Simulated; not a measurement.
Be2C (fluorite or antifluorite type, space group No. 225) at seven volumes, DFT-r²SCAN with PAW potentials, scaled uniformly. One row is withheld.

```json
[
 {"V (Å³/atom)": "6.118", "P (GPa)": "22.99"},
 {"V (Å³/atom)": "6.319", "P (GPa)": "14.26"},
 {"V (Å³/atom)": "6.521", "P (GPa)": "?"},
 {"V (Å³/atom)": "6.723", "P (GPa)": "0.01"},
 {"V (Å³/atom)": "6.924", "P (GPa)": "-5.80"},
 {"V (Å³/atom)": "7.126", "P (GPa)": "-10.89"},
 {"V (Å³/atom)": "7.328", "P (GPa)": "-15.33"}
]
```

Fit the shown pressures and predict the withheld one.

P = (3/2)B₀(x^(7/2) − x^(5/2))[1 + (3/4)(B′ − 4)(x − 1)] with x = (V₀/V)^(2/3). Least squares on the six rows gives V₀ = 6.723 Å³/atom, B₀ = 207 GPa, B′ = 3.50. At V = 6.521, x = 1.0205 and P = 6.66 GPa. The run itself gave 6.65 GPa.

Space group Fm-3m (fluorite or antifluorite type). The r²SCAN relaxation kept the symmetry of its start; phonons on a q-mesh show no instability.

Potentials: the later of the program's two PAW sets.
